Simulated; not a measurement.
## Two states of FeP

```
Fe P
1.0
     0.00000    2.49003    2.49003
     2.49003    0.00000    2.49003
     2.49003    2.49003    0.00000
Fe P
1 1
Cartesian
  0.0000 0.0000 0.0000
  2.4900 2.4900 2.4900
```

Level: LDA, with U_eff = 6.63 eV on Fe d (all-electron-ortho-atomic projectors); 420 eV; 8×8×8 Γ-centred mesh; fermi-dirac occupations (width 0.1 eV); the program, fixed geometry.

State A: Fe1 up (collinear spin). State B: no moments (collinear spin).

Q: Which state is lower, and how do they differ?

A: State A is lower by 1184.0 meV an atom at zero smearing; in free energy at this smearing B lies +1175.4 meV an atom from A.

```csv
state,free energy (meV/atom),largest moment in a small sphere (μB),net moment (μB/cell),gap on mesh (eV),pressure (GPa),largest force (eV/Å)
A,0.0,3.28,3.11,metal,-0.2,0.00
B,1175.4,0.08,0.08,metal,-16.1,0.00
```

Origin: a known structure type with other elements, at an estimated volume, so it need not be a known compound.

Timing: of two timed runs behind this (inputs of 2 atoms), the shorter needed 17 s of wall time and the longer 56 s, on one thread (processor not recorded). The program was a development build.
